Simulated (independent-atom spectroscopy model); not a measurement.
# X-ray reflectivity of Cu / Si

Calculated: specular X-ray reflectivity by Parratt recursion with Névot-Croce roughness and Henke factors; no beam divergence or background; θ is the grazing angle of incidence, not 2θ. Photon energy 10000 eV; layers from the top.

```csv
layer,density (g/cm³),thickness (nm),roughness of its top (nm)
Cu,8.14,7.01,0.72
Si,2.33,substrate,0.86
```

(θ (°), log₁₀ R): (0.100, -0.04), (0.150, -0.06), (0.200, -0.16), (0.250, -0.28), (0.300, -0.45), (0.350, -0.68), (0.400, -0.98), (0.450, -1.37), (0.500, -1.87), (0.550, -2.54), (0.600, -3.14), (0.650, -2.94), (0.700, -2.76), (0.750, -2.74), (0.800, -2.83), (0.850, -3.01), (0.900, -3.27), (0.950, -3.63), (1.000, -4.08), (1.050, -4.51), (1.100, -4.56), (1.150, -4.43), (1.200, -4.38), (1.250, -4.42), (1.300, -4.54), (1.350, -4.73), (1.400, -4.99), (1.450, -5.32), (1.500, -5.66), (1.550, -5.93), (1.600, -6.01), (1.650, -6.02), (1.700, -6.06), (1.750, -6.16), (1.800, -6.31), (1.850, -6.52), (1.900, -6.77), (1.950, -7.04), (2.000, -7.32), (2.050, -7.54), (2.100, -7.69), (2.150, -7.81), (2.200, -7.93), (2.250, -8.08), (2.300, -8.27), (2.350, -8.48), (2.400, -8.73), (2.450, -8.98)

The reflectivity stays below one half from 0.3° on. Away from its ends the grid shows 2 minima deeper than 0.02 in log₁₀ R, and log₁₀ R is -9.0 at 2.45°.
